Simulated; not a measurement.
SiO₂ in space group I4/mmm (No. 139; Si on 8h, O on 8f, O on 8i) under volume change, DFT-r²SCAN with PAW potentials, shape and atoms relaxed at each volume.

| V (Å³/atom) | E − E(relaxed) (meV/atom) | P (GPa) | gap on the k-mesh (eV) |
|---|---|---|---|
| 15.854 | [?] | [?] | [?] |
| 16.376 | 29.2 | 9.32 | 6.08 |
| 16.899 | 7.0 | 4.39 | 6.10 |
| 17.422 | 0.0 | -0.01 | 6.08 |
| 17.944 | 6.5 | -3.90 | 6.01 |
| 18.467 | [?] | [?] | [?] |
| 18.990 | 53.8 | -10.32 | 5.77 |

Task: What belongs in the gaps?

Result: 
- 15.854, E − E(relaxed) (meV/atom): 68.4
- 15.854, P (GPa): 14.74
- 15.854, gap on the k-mesh (eV): 6.02
- 18.467, E − E(relaxed) (meV/atom): 24.9
- 18.467, P (GPa): -7.32
- 18.467, gap on the k-mesh (eV): 5.91

Task: What does a third-order Birch–Murnaghan fit give for V₀, B₀ and B′?

Result: V₀ = 17.42 Å³/atom, B₀ = 137 GPa, B′ = 2.9.

The workflow started from a Materials Project entry (that database holds measured and hypothetical structures alike); the Crystallography Open Database copy checked does not list it. It is not the phase usual at ambient conditions (space group No. 92, 152, 154). The r²SCAN relaxation kept the symmetry of its start. At this level the phase is dynamically unstable (imaginary phonons).

Potentials: the earlier of the program's two PAW sets. The files were generated under PBE; for other functionals the program regenerates the frozen cores, and for LDA and PBEsol the local potential too.
